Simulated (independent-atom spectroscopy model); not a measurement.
Ion backscattering of Ba₂Mg₁₇

Material: Ba₂Mg₁₇, density 2.271 g/cm³ (from a DFT-relaxed cell). Calculated for a thin film: kinematic factor at the mean atomic weight, Rutherford cross section in the laboratory frame with L'Ecuyer screening, area = atoms × cross section. Energy loss, isotope splitting and nuclear resonances are left out, resolution is ideal, and atoms about as light as the ion give no peak.

Conditions: 3 MeV ⁷Li ions, scattering angle 170°.

```
energy (keV)  assignment  relative intensity  kinematic factor  cross section (b/sr)
         922          Mg                33.4            0.3074                 0.159
        2449          Ba               100.0            0.8163                  4.06
```
